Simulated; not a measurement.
NiGe (CsCl type), relaxed with PBEsol (plane waves, PAW): a = b = c = 2.929 Å, α = β = γ = 90.00°.

| Property | Value |
|---|---|
| ΔH_f (eV/atom) | -0.12 |
| B₀ by P(V) fit (GPa) | 154 |
| K_Hill (GPa) | 155 |
| G_Hill (GPa) | 17.6 |
| Θ_D (K) | 207 |

Task: The same phase is relaxed and computed with r²SCAN in the same code. What are the cell and these values now?

Result: a = b = c = 2.936 Å, α = β = γ = 90.00°.

- ΔH_f (eV/atom): 0.04
- B₀ by P(V) fit (GPa): 151
- K_Hill (GPa): 151
- G_Hill (GPa): 11.3
- Θ_D (K): 167

Constructed cells (a structure type filled with these elements, in neither database checked): NiGe, CsCl type. Began spin-polarised and lost the moments: NiGe, CsCl type with PBEsol; NiGe, CsCl type with r²SCAN. All cells were relaxed under the symmetry of their starts (and spin orders); stability against distortions was not tested throughout. Spin–orbit coupling is left out wherever it is not named.

Potentials: the earlier of the program's two PAW sets. The files were generated under PBE; for other functionals the program regenerates the frozen cores, and for LDA and PBEsol the local potential too.

The program is a plane-wave DFT code.

Formation energies count from the lowest solids of the elements computed at the same level, not from gases.
